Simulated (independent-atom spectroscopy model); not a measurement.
Model calculation of the refractive index n = 1 − δ + i β from Henke atomic scattering factors, independent atoms; the tables cover 30 eV to 30 keV.

The intended calculation: Sr₃Fe₂MoO₉, density 5.348 g/cm³, photon energy 22162.9 eV.

Q: This was typed. What does the program do?

```yaml
formula: Sr3Fe2MoO9
density: 5348   # g/cm3
photon_energy: 22162.9   # eV
```

A: It runs and returns δ = 2.053e-03, β = 8.118e-05. The density was typed in kg/m³, 1000 times too large, and δ and β scale with it. The sound input gives δ = 2.053e-06 and β = 8.118e-08.
